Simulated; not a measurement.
Ir:
```xyz
1
Lattice="2.5708 0.0000 0.0000 0.0000 2.5708 0.0000 0.0000 0.0000 2.5708" Properties=species:S:1:pos:R:3 pbc="T T T"
Ir     0.0000     0.0000     0.0000
```

Relaxed with PBE. Special points in fractions of this cell's reciprocal vectors: Γ (0.000, 0.000, 0.000); X (0.000, 0.500, 0.000); M (0.500, 0.500, 0.000); R (0.500, 0.500, 0.500).

Task: List the band energies nearest the Fermi level at these points for PBE with spin–orbit coupling (plane waves, PAW).

Result: In eV from the Fermi level; about four levels below and three above (degenerate sets whole), none deeper than 8.9 eV; … stands for higher levels left out; points with the same levels are listed once.

```tsv
k	below	above
Γ	-6.07 -6.07 -6.07 -6.07	0.95 0.95 0.95 0.95
X	-1.28 -1.28 -1.07 -1.07	1.59 1.59 …
M	-1.21 -1.21 -0.76 -0.76	3.33 3.33 3.40 3.40
R	-5.42 -5.42 -5.42 -5.42 -4.85 -4.85	3.50 3.50 3.50 3.50
```

Space group Pm-3m (simple cubic). The cell is a constructed one: a structure type filled with these elements; neither database checked (COD, Materials Project) lists it. It is not the phase usual at ambient conditions (space group No. 225). Symmetry was held in the PBE relaxation; its stability against distortions is not shown here. The run is not spin-polarised.

Potentials: the earlier of the program's two PAW sets.
